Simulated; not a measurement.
RbCl:
```yaml
crystal:
  lattice:
    - [4.00179, 0.00000, 0.00000]
    - [0.00000, 4.00179, 0.00000]
    - [0.00000, 0.00000, 4.00179]
  atoms:
    - { symbol: Rb, position: [0.00000, 0.00000, 0.00000] }
    - { symbol: Cl, position: [0.50000, 0.50000, 0.50000] }
```

Relaxed with PBE. Special points in fractions of this cell's reciprocal vectors: Γ (0.000, 0.000, 0.000); X (0.000, 0.500, 0.000); M (0.500, 0.500, 0.000); R (0.500, 0.500, 0.500).

Problem. List the band energies nearest the valence-band maximum at these points for the unnamed program at the PBE level (PAW).

Solution. In eV from the valence-band maximum; about four levels below and three above (degenerate sets whole), none deeper than 8.9 eV; points with the same levels are listed once.

| k | below | above |
|---|---|---|
| Γ | -8.57 -8.57 -8.57 -0.10 -0.10 -0.10 | 4.75 6.27 6.27 |
| X | -8.52 -8.52 -1.41 -0.18 -0.18 | 7.53 7.85 8.06 |
| M | -8.48 -0.80 -0.80 0.00 | 6.15 6.87 8.79 8.79 |
| R | -8.86 -8.86 -8.86 -1.11 -1.11 -1.11 | 9.43 9.43 9.43 |

Space group Pm-3m (CsCl type). The workflow started from a Materials Project entry (that database holds measured and hypothetical structures alike); the Crystallography Open Database files this formula in space group No. 221, but the cells were not matched. It is not the phase usual at ambient conditions (space group No. 225). The cell was relaxed with PBE under the symmetry of its start; whether a distortion lowers the energy is not shown. Scalar-relativistic: spin–orbit coupling is off unless named, which matters more the heavier the elements.

Potentials: the later of the program's two PAW sets.
